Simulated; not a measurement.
SiSn:
```xyz
2
Lattice="3.4439 0.0000 0.0000 0.0000 3.4439 0.0000 0.0000 0.0000 3.4439" Properties=species:S:1:pos:R:3 pbc="T T T"
Sn     0.0000     0.0000     0.0000
Si     1.7220     1.7220     1.7220
```

Relaxed with PBEsol. Special points in fractions of this cell's reciprocal vectors: Γ (0.000, 0.000, 0.000); X (0.000, 0.500, 0.000); M (0.500, 0.500, 0.000); R (0.500, 0.500, 0.500).

### Question
List the band energies nearest the Fermi level at these points for DFT-PBEsol with PAW potentials.

### Answer
In eV from the Fermi level; about four levels below and three above (degenerate sets whole), none deeper than 8.9 eV; … stands for higher levels left out; points with the same levels are listed once.

```json
[
 {"k": "Γ", "below": "-1.07 -0.53 -0.53 -0.53", "above": "3.50 3.50 …"},
 {"k": "X", "below": "–", "above": "2.28 2.28 2.98"},
 {"k": "M", "below": "-6.53 -6.39 -5.25 -5.25", "above": "3.18 5.77 6.44 6.44"},
 {"k": "R", "below": "-1.94 -1.94 -1.94 -1.87 -1.87 -1.87", "above": "…"}
]
```

Space group Pm-3m (CsCl type). The cell is a constructed one: a structure type filled with these elements; neither database checked (COD, Materials Project) lists it. Whether it is the stable phase at ambient conditions was not checked. The cell was relaxed with PBEsol under the symmetry of its start. At this level C11 − C12 comes out slightly negative (−2.2 GPa); with a single k-mesh for a metal, that is too close to zero to settle whether the phase is mechanically stable. Spin–orbit coupling is left out wherever it is not named.

Potentials: the earlier of the program's two PAW sets. The files were generated under PBE; for other functionals the program regenerates the frozen cores, and for LDA and PBEsol the local potential too.
